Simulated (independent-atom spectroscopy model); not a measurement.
Computed as the mass-weighted sum of elemental attenuation coefficients from the Elam tables. Densities come from database cells, mostly DFT-relaxed, and some compounds are hypothetical. Photon energy 8.048 keV.

Task: Order these materials by narrow-beam half-value layer (mm), smallest first.
A. ZnCu₂GeSe₂S₂ (4.872 g/cm³)
B. Al₃Ni₂ (4.883 g/cm³)
C. LaBi₂ClO₄ (7.34 g/cm³)
D. Rb₂TlAgBr₆ (4.491 g/cm³)

Result: C (0.00411), D (0.0116), A (0.0205), B (0.0290).
